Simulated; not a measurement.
Li3Sb:
```yaml
crystal:
  lattice:
    - [0.00000, 3.27246, 3.27246]
    - [3.27246, 0.00000, 3.27246]
    - [3.27246, 3.27246, 0.00000]
  atoms:
    - { symbol: Li, position: [0.50000, 0.50000, 0.50000] }
    - { symbol: Li, position: [0.75000, 0.75000, 0.75000] }
    - { symbol: Li, position: [0.25000, 0.25000, 0.25000] }
    - { symbol: Sb, position: [0.00000, 0.00000, 0.00000] }
```

Relaxed with r²SCAN. Special points in fractions of this cell's reciprocal vectors: Γ (0.000, 0.000, 0.000); X (0.500, 0.000, 0.500); U (0.625, 0.250, 0.625); K (0.375, 0.375, 0.750); L (0.500, 0.500, 0.500); W (0.500, 0.250, 0.750).

Question: List the band energies nearest the valence-band maximum at these points for r²SCAN (plane waves, PAW).

Answer: In eV from the valence-band maximum; about four levels below and three above (degenerate sets whole), none deeper than 8.9 eV; points with the same levels are listed once.

```csv
k,below,above
Γ,-0.01 -0.01 -0.01,3.00 3.41 3.41 3.41
X,-8.63 -3.47 -2.20 -2.20,1.10 3.43 7.83 7.83
U,-8.65 -3.18 -3.01 -1.81,1.93 4.86 5.84
L,-3.95 -0.67 -0.67,2.66 2.66 2.91
W,-8.62 -2.94 -2.94 -2.53,3.45 3.80 5.58 5.58
```

Space group Fm-3m. The workflow started from a Materials Project entry (that database holds measured and hypothetical structures alike); the Crystallography Open Database files this formula in space group No. 225, but the cells were not matched. Whether it is the stable phase at ambient conditions was not checked. The r²SCAN relaxation kept the symmetry of its start; its stability against distortions is not shown here. Spin–orbit coupling is left out wherever it is not named.

Potentials: the later of the program's two PAW sets.
